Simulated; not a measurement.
## Ti₂B and its competing phases

These are results of DFT PBE, scalar-relativistic, plane waves, PAW, not measurements. All cells share a 420 eV cutoff and Γ-centred k meshes spaced at most about 0.3 Å⁻¹ (about 0.25 or finer for metals, 2π included). No spin polarisation.

Energies over the elements count from the elements' standard structures at the same level, with no fitted energy shifts.

All energies are static (0 K, no zero-point motion).

The competitors are the elements and 4 reference phases of this chemical system (from databases or known types: Ti3B, Ti3B4, TiB, TiB2), relaxed at the same level; other known phases may be missing.

The candidate was reached from: VO2 type (P4_2/mnm).

```xyz
6
Lattice="5.1790 0.0000 0.0000 0.0000 5.1790 0.0000 0.0000 0.0000 3.2989" Properties=species:S:1:pos:R:3 pbc="T T T"
Ti    1.5494    1.5494    0.0000
Ti    1.0401    4.1389    1.6494
Ti    3.6296    3.6296    0.0000
Ti    4.1389    1.0401    1.6494
B     0.0000    0.0000    0.0000
B     2.5895    2.5895    1.6494
```

Task: Is it stable, and against what?

Result: Not stable. Its formation energy is -0.246 eV/atom. The lowest competing mixture at this composition is this:

```json
{"phase": "Ti", "space group": "-", "source": "element", "share of atoms": "0.3333", "ΔE_f (eV/atom)": "-0.0055"}
{"phase": "TiB", "space group": "Pnma (No. 62)", "source": "Materials Project", "share of atoms": "0.6667", "ΔE_f (eV/atom)": "-0.842"}
```

The lowest database cell of Ti (-0.0055) lies slightly below the reference, hence the non-zero entry.

The mixture lies at -0.563 eV/atom, and the candidate lies 0.32 eV/atom above it. The candidate matches no cell in the subsets of the Crystallography Open Database and the Materials Project at hand. The margin is far too high for a likely synthesis. It has the anti-rutile type.
